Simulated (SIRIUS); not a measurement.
Band structure of Ta (Im-3m, 1 atom in the cell; from Materials Project mp-50).

```yaml
crystal:
  lattice:
    - [-1.65493, 1.65493, 1.65493]
    - [1.65493, -1.65493, 1.65493]
    - [1.65493, 1.65493, -1.65493]
  atoms:
    - { symbol: Ta, position: [0.00000, 0.00000, 0.00000] }
```

All values come from this method and carry its errors: PBEsol, GBRV PBEsol ultrasoft pseudopotentials (plane waves; SIRIUS).

Settings: parameters.ngridk = 10 10 10; parameters.xc_functionals = [XC_GGA_X_PBE_SOL, XC_GGA_C_PBE_SOL]; parameters.gk_cutoff = 6.325 1/bohr; parameters.pw_cutoff = 14.143 1/bohr; parameters.smearing = fermi_dirac; parameters.smearing_width = 0.00367493 Ha; potentials = GBRV PBEsol ultrasoft pseudopotentials; parameters.electronic_structure_method = pseudopotential; parameters.num_bands = 19; parameters.num_mag_dims = 0; parameters.num_dft_iter = 100; parameters.energy_tol = 1e-07 Ha; parameters.density_tol = 1e-06; mixer.type = anderson.

Spin-orbit coupling is left out, which matters for bands and gaps with elements this heavy. The structure comes from a collection of computed structures, made at another level of theory; the collection holds predicted forms beside known ones. No clean gap shows at this smearing width and mesh (spacing up to 0.27 Å⁻¹); the mesh is coarse for partly filled bands, so the values carry mesh errors.

Points are given in units of this cell's reciprocal vectors. Levels in eV from the Fermi level, bands 3 to 10:
```csv
point,3,4,5,6,7,8,9,10
Γ (0 0 0),-33.08,-33.08,-7.90,0.71,0.71,0.71,3.96,3.96
H (0.5 -0.5 0.5),-33.88,-33.88,-3.78,-3.78,6.78,6.78,6.78,8.53
N (0 0 0.5),-33.45,-33.08,-4.37,-1.54,1.57,3.83,4.86,7.73
P (0.25 0.25 0.25),-33.66,-33.66,-1.23,-1.23,-1.23,5.03,5.03,6.93
```

2 bands cross the Fermi level along this path, so the cell has no gap at this level.
